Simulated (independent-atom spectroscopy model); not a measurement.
# Cu₂P₂O₇: core-loss edges

Material: Cu₂P₂O₇, density 4.166 g/cm³ (from a cell in the Crystallography Open Database). Calculated core-loss signals from Born partial cross sections, each subshell integrated from its own tabulated edge; fine structure, white lines and giant resonances are missing. The tabulated P 2p energy lies about 5 eV above that of elemental phosphorus, near the values of phosphates. Listed are K, p, d and f edges from 35 to 3200 eV; where a pair is split by more than 0.35 of the window only the lower edge is given, and overlap of windows is ignored.

Conditions: 300 keV beam, collection semi-angle 20 mrad, window 100 eV.

```
edge (eV)  assignment  relative intensity  cross section (b)
       75     Cu M2,3                46.3              26900
      135      P L2,3               100.0              58200
      532         O K                 9.7               1610
      933     Cu L2,3                 2.9               1680
     2146         P K                0.11               65.8
```
